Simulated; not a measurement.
Consider the following.

ZrGeS:
```
CELL_PARAMETERS angstrom
      3.65071     0.00000     0.00000
      0.00000     3.65071     0.00000
      0.00000     0.00000     8.07879
ATOMIC_POSITIONS crystal
  Zr 0.00000 0.50000 0.72391
  Zr 0.50000 0.00000 0.27609
  Ge 0.50000 0.50000 0.00000
  Ge 0.00000 0.00000 0.00000
  S  0.00000 0.50000 0.37895
  S  0.50000 0.00000 0.62105
```

This is the PBE-relaxed structure.

Task: All from PBE (plane waves, PAW), unless another level is named. Predict the electronic character.

Result: metallic (no gap).

Task: Give the formation energy from the elements (no fitted shifts).

Result: -1.16 eV/atom.

Task: Predict the density of states at the Fermi level.

Result: 0.10 states/eV per atom (mean over ±0.08 eV).

Space group P4/nmm. The workflow started from a Materials Project entry (that database holds measured and hypothetical structures alike); the Crystallography Open Database files this formula in space group No. 129, but the cells were not matched. Its standing as an ambient phase is unchecked. The PBE relaxation kept the symmetry of its start; its stability against distortions is not shown here. The run is not spin-polarised. The references are the lowest solids computed at this level, not always the standard phases. Spin–orbit coupling is left out wherever it is not named.

Potentials: the later of the program's two PAW sets.
